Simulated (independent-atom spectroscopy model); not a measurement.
**X-ray reflectivity of HfO₂ / CuO / SiO₂**

Model calculation of the specular X-ray reflectivity by Parratt recursion with Névot-Croce roughness and Henke factors; no beam divergence or background; θ is the grazing angle of incidence, not 2θ. Photon energy 6930.3 eV; layers from the top.

| layer | density (g/cm³) | thickness (nm) | roughness of its top (nm) |
| --- | --- | --- | --- |
| HfO₂ | 8.31 | 2.68 | 0.58 |
| CuO | 5.42 | 20.5 | 0.3 |
| SiO₂ | 2.2 | substrate | 0.22 |

(θ (°), log₁₀ R): (0.100, -0.02), (0.150, -0.02), (0.200, -0.03), (0.250, -0.05), (0.300, -0.07), (0.350, -0.12), (0.400, -0.50), (0.450, -1.07), (0.500, -0.96), (0.550, -1.66), (0.600, -1.70), (0.650, -1.47), (0.700, -1.77), (0.750, -2.36), (0.800, -2.08), (0.850, -1.96), (0.900, -2.24), (0.950, -2.78), (1.000, -2.56), (1.050, -2.39), (1.100, -2.59), (1.150, -3.14), (1.200, -3.14), (1.250, -2.84), (1.300, -2.93), (1.350, -3.43), (1.400, -3.89), (1.450, -3.39), (1.500, -3.32), (1.550, -3.68), (1.600, -4.82), (1.650, -4.10), (1.700, -3.79), (1.750, -4.00), (1.800, -4.97), (1.850, -4.89), (1.900, -4.31), (1.950, -4.41), (2.000, -5.08), (2.050, -5.02)

The reflectivity stays below one half from 0.4° on. Away from its ends the grid shows 9 minima deeper than 0.02 in log₁₀ R, and log₁₀ R is -5.0 at 2.05°.
